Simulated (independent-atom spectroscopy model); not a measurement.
La₃Si₂: calculated X-ray and electron spectroscopy data

Density 5.565 g/cm³ (from a DFT-relaxed cell); formula mass 473 g/mol; mass fractions La 88.1 %, Si 11.9 %.

**Electron-excited X-ray lines.** Line intensities are computed for a thin foil, without absorption or detector efficiency. Only a fixed set of main lines is modelled (Kα, Kβ; from Sc Lℓ, Lη, Lα, Lβ1-4,6,15, Lγ1-3; from Gd Mα and Mβ, which are rough), and Siegbahn partners within 80 eV are merged at their weighted mean. Lines under 0.5 % are left out.

Conditions: 80 keV beam, spectrum up to 10 keV.

| energy (keV) | assignment | relative intensity |
| --- | --- | --- |
| 1.740 | Si Kα1,2 | 68.3 |
| 1.836 | Si Kβ1,3 | 1.9 |
| 4.121 | La Lℓ | 3.9 |
| 4.529 | La Lη | 1.2 |
| 4.649 | La Lα1,2 | 100.0 |
| 5.042 | La Lβ1 | 43.9 |
| 5.062 | La Lβ4 | 6.7 |
| 5.143 | La Lβ3 | 10.3 |
| 5.212 | La Lβ6 | 0.89 |
| 5.384 | La Lβ2,15 | 16.3 |
| 5.792 | La Lγ1 | 7.3 |
| 6.069 | La Lγ2,3 | 4.0 |

**Photon attenuation.** Mixture-rule values, computed from tabulated elemental coefficients (Elam et al. 2002): photoabsorption, coherent and incoherent scattering.

```
hν (keV)  μ/ρ (cm²/g)  half-value layer (mm)  photo (%)  coherent (%)  incoherent (%)
    5.38        212.3                0.00587       97.9           2.1             0.0
    8.03        315.5                0.00395       98.9           1.0             0.0
      15        60.55                 0.0206       97.0           2.9             0.1
   17.48        40.15                 0.0310       96.1           3.7             0.2
      20        28.01                 0.0445       95.2           4.5             0.3
      80        3.707                  0.336       92.7           4.2             3.1
   140.5       0.8706                   1.43       81.1           6.7            12.2
     356       0.1456                   8.56       36.5           7.1            56.4
     499       0.1000                   12.5       22.2           5.4            72.4
   661.7      0.07878                   15.8       14.3           3.9            81.7
```

**X-ray fluorescence.** Calculated with the Sherman equation for a thick sample under monochromatic light: primary fluorescence only, ideal detector. Only a fixed set of main lines is modelled (Kα, Kβ; from Sc Lℓ, Lη, Lα, Lβ1-4,6,15, Lγ1-3; from Gd Mα and Mβ, which are rough), and Siegbahn partners within 80 eV are merged at their weighted mean. Lines under 1 keV or 0.3 % are left out.

Conditions: 30 keV photons, incidence 45°, take-off 45° from the surface.

| energy (keV) | assignment | relative intensity | depth (μm) |
| --- | --- | --- | --- |
| 4.121 | La Lℓ | 2.9 | 3.0 |
| 4.529 | La Lη | 1.6 | 3.7 |
| 4.649 | La Lα1,2 | 100.0 | 4.0 |
| 5.042 | La Lβ1 | 74.5 | 4.9 |
| 5.062 | La Lβ4 | 23.1 | 4.9 |
| 5.143 | La Lβ3 | 36.9 | 5.1 |
| 5.212 | La Lβ6 | 1.2 | 5.3 |
| 5.384 | La Lβ2,15 | 23.5 | 5.7 |
| 5.792 | La Lγ1 | 6.8 | 2.7 |
| 6.069 | La Lγ2,3 | 6.2 | 2.2 |

The depth is the 1/e sampling depth of each line in this geometry.
